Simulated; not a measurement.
NiSb:
```xyz
6
Lattice="5.4678 0.0000 0.0000 -2.7339 4.7353 0.0000 0.0000 0.0000 4.0698" Properties=species:S:1:pos:R:3 pbc="T T T"
Ni     2.7339     0.0000     0.0000
Ni     1.3670     2.3676     0.0000
Ni    -1.3670     2.3676     0.0000
Sb     0.0000     0.0000     0.0000
Sb     0.0000     3.1569     2.0349
Sb     2.7339     1.5784     2.0349
```

Relaxed with r²SCAN. Special points in fractions of this cell's reciprocal vectors: Γ (0.000, 0.000, 0.000); M (0.500, 0.000, 0.000); K (0.333, 0.333, 0.000); A (0.000, 0.000, 0.500); L (0.500, 0.000, 0.500); H (0.333, 0.333, 0.500).

Problem. List the band energies nearest the Fermi level at these points for the unnamed program at the r²SCAN level (PAW).

Solution. In eV from the Fermi level; about four levels below and three above (degenerate sets whole), none deeper than 8.9 eV; points with the same levels are listed once.

```tsv
k	below	above
Γ	-1.04 -0.80 -0.19 -0.19	1.75 2.21 3.01 3.01
M	-1.58 -0.66 -0.57 -0.36	0.40 0.46 1.39
K	-1.39 -0.68 -0.52 -0.52	0.41 0.41 0.99
A	-1.55 -1.55 -0.80 -0.54 -0.52	1.70 1.70 2.25 2.25
L	-1.54 -1.44 -0.98 -0.32	1.40 2.43 3.26
H	-1.82 -1.82 -1.34 -0.62	1.22 1.22 1.42 1.42
```

Space group P6/mmm. The cell is a constructed one: a structure type filled with these elements; neither database checked (COD, Materials Project) lists it. COD files the formula under space group No. 194. Its standing as an ambient phase is unchecked. The r²SCAN relaxation kept the symmetry of its start; whether a distortion lowers the energy is not shown. The workflow began spin-polarised and lost its moments. Scalar-relativistic: spin–orbit coupling is off unless named, which matters more the heavier the elements.

Potentials: the earlier of the program's two PAW sets. The files were generated under PBE; for other functionals the program regenerates the frozen cores, and for LDA and PBEsol the local potential too.
